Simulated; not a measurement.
Data sheet: CsCl (DFT)

CsCl (rock salt, Fm-3m), a = b = c = 6.737 Å, α = β = γ = 90.00°; the cell used has 2 atoms.

Space group Fm-3m (No. 225), rock salt; conventional cell a = 6.7368 Å, b = 6.7368 Å, c = 6.7368 Å, α = 90.00°, β = 90.00°, γ = 90.00°.

Method: LDA in a plane-wave PAW code. The cell and atoms are relaxed at this level. Other levels are named where they apply.

### Cell and energy

| Property | Value |
|---|---|
| Volume per atom | 38.22 Å³ |
| Density | 3.66 g/cm³ |
| Formation energy from the elements (no fitted shifts) | -2.00 eV/atom |

### Electronic structure

| Item | Result |
|---|---|
| Band gap | 4.73 eV (indirect) |
| Valence-band maximum | at X |
| Conduction-band minimum | at Γ |
| Smallest direct gap on the standard path | 4.88 eV |
| Electron effective mass | 0.37 mₑ (isotropic) |
| Hole effective mass | 0.56, 8.1, 8.1 mₑ (principal values) |

### Mechanics

| Quantity | Result |
|---|---|
| Bulk modulus (Birch–Murnaghan fit) | 19.4 GPa |
| Pressure derivative B′ | 5.3 |

The first step of the workflow began from a Materials Project structure, measured or hypothetical; the Crystallography Open Database files this formula in space group No. 225, but the cells were not matched. It is not the phase usual at ambient conditions (space group No. 221). Symmetry was held in the LDA relaxation; whether a distortion lowers the energy is not shown. The references are the lowest solids computed at this level, not always the standard phases (solids in place of the gases). Spin–orbit coupling is left out wherever it is not named.

Potentials: the later of the program's two PAW sets.
